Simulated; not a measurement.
## TiOs₃: what symmetry allows forces and stress to be

```xyz
4
Lattice="3.7506 0.0389 -0.0389 0.0389 3.7506 -0.0389 -0.0389 -0.0389 3.7506" Properties=species:S:1:pos:R:3 pbc="T T T"
Ti   -0.0634   -0.0634    0.0634
Os    1.9848    1.7943   -0.1127
Os    1.7554    0.0738    1.7658
Os    0.0738    1.9459    1.9564
```

Computed with an electronic-structure code, DFT PBEsol, scalar-relativistic, plane waves, PAW.

Plane waves to 420 eV, a k mesh through Γ of 12×12×12 on the computed 4-atom cell and Gaussian smearing (0.10 eV); no spin polarisation.

This distorted cell has space group R3, with 3 operations.

Task: Without a calculation: in which directions can each atom feel a force?

Result: A force must be left unchanged by every operation that keeps its atom in place, so it lies in the space that those operations leave fixed. Atoms that the group maps onto each other feel forces of one size.
```csv
atom,site symmetry,operations at the site,equivalent to atom,allowed force (Cartesian)
Ti1,3.,3,1,"along (0.58, 0.58, -0.58)"
Os2,1,1,2,any direction
Os3,1,1,2,any direction
Os4,1,1,2,any direction
```

That leaves 4 independent force components of 12, tied by 1 condition that the forces sum to zero, so 3 remain. A relaxation in this cell that keeps the symmetry moves the atoms in these directions alone.

Task: And the stress tensor?

Result: It must be invariant under the point group, which leaves 2 independent components: xx = yy, xx = zz, yy = zz, yz = xz. Further linear relations between components hold in this frame.

Task: Do the computed values obey this?

Result: Yes. Forces (eV/Å):
```
Ti1  0.483  0.483 -0.483
Os2 -0.765  1.415  1.134
Os3  1.415 -1.134  0.765
Os4 -1.134 -0.765 -1.415
```

Stress (GPa, compression positive, xx yy zz yz xz xy): 36.15 36.15 36.15 5.70 5.70 -5.70. The program imposes the same operations on density, forces and stress, so this confirms the analysis and is no independent test of the calculation.

Spin–orbit coupling is left out, which can shift energies with elements as heavy as these. Spin polarisation was left out, and a magnetic state may lie lower.

The PBEsol single point behind this (4 atoms in its input) needed 17 s on one thread (processor not recorded). The program was a development build.
